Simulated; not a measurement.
BaF₂:
```cif
data_Ba4F8
_chemical_formula_sum 'Ba4 F8'
_space_group_name_H-M_alt 'Fm-3m'
_space_group_IT_number 225
_space_group_name_Hall '-F 4 2 3'
_cell_length_a 6.04376
_cell_length_b 6.04376
_cell_length_c 6.04376
_cell_angle_alpha 90.000
_cell_angle_beta 90.000
_cell_angle_gamma 90.000
loop_
_atom_site_label
_atom_site_type_symbol
_atom_site_symmetry_multiplicity
_atom_site_Wyckoff_symbol
_atom_site_fract_x
_atom_site_fract_y
_atom_site_fract_z
_atom_site_occupancy
Ba1 Ba 4 a 0.00000 0.00000 0.00000 1
F1 F 8 c 0.25000 0.25000 0.25000 1
```
(The calculation used a cell of 3 atoms; values per cell refer to that cell.)

Relaxed with LDA.

Q: Decompose the optical modes at the zone centre into irreducible representations, and say which are infrared and Raman allowed.

A: Point group m-3m: Γ_opt = T1u + T2g. Infrared: T1u. Raman: T2g.

Q: Assign frequencies (DFPT, DFT-LDA with PAW potentials; without the LO–TO term).

A: T1u 200, T2g 255 cm⁻¹.

Symmetry was held in the LDA relaxation; phonons on a q-mesh show no instability. Scalar-relativistic: spin–orbit coupling is off unless named, which matters more the heavier the elements.

Potentials: the earlier of the program's two PAW sets. The files were generated under PBE; for other functionals the program regenerates the frozen cores, and for LDA and PBEsol the local potential too.
